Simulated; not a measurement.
InGaP$_{2}$:
Space group R3m, hexagonal axes (No. 160); a = b = 4.0181 Å, c = 19.7548 Å, α = β = 90.00°, γ = 120.00°

| atom | site | symmetry | x | y | z |
|---|---|---|---|---|---|
| In | 3a | 3m | 0.0000 | 0.0000 | 0.4995 |
| Ga | 3a | 3m | 0.0000 | 0.0000 | 0.9998 |
| P | 3a | 3m | 0.0000 | 0.0000 | 0.8804 |
| P | 3a | 3m | 0.0000 | 0.0000 | 0.3703 |
(The calculation used a cell of 4 atoms; values per cell refer to that cell.)

Relaxed at zero pressure with HSE06 (plane waves, PAW).

Question: The volume is raised by 3 % and shape and atoms relax at that volume. What pressure results, and how do the axes share the change?

Answer: -2.1 GPa; a 1.0 %, b 1.0 %, c 0.9 %; the energy rises by 5 meV/atom.

Question: The gap sampled on the k-mesh is 1.48 eV before. And after?

Answer: 1.32 eV.

Question: Give the new structure.

Answer: 
Space group R3m, hexagonal axes (No. 160); a = b = 4.0592 Å, c = 19.9377 Å, α = β = 90.00°, γ = 120.00°

```
atom  site  symmetry       x       y       z
----  ----  --------  ------  ------  ------
In      3a        3m  0.0000  0.0000  0.4997
Ga      3a        3m  0.0000  0.0000  0.9997
P       3a        3m  0.0000  0.0000  0.8802
P       3a        3m  0.0000  0.0000  0.3704
```

The phase is kept; no other phase was compared at this pressure.

The first step of the workflow began from a Materials Project structure, measured or hypothetical; the Crystallography Open Database copy checked does not list it. With In and Ga taken as one species the cell has the higher symmetry F-43m, so it may be an ordered model of a mixed-site phase. Whether it is the stable phase at ambient conditions was not checked. The cell was relaxed with HSE06 under the symmetry of its start; its stability against distortions is not shown here. Scalar-relativistic: spin–orbit coupling is off unless named, which matters more the heavier the elements.

Potentials: the later of the program's two PAW sets.
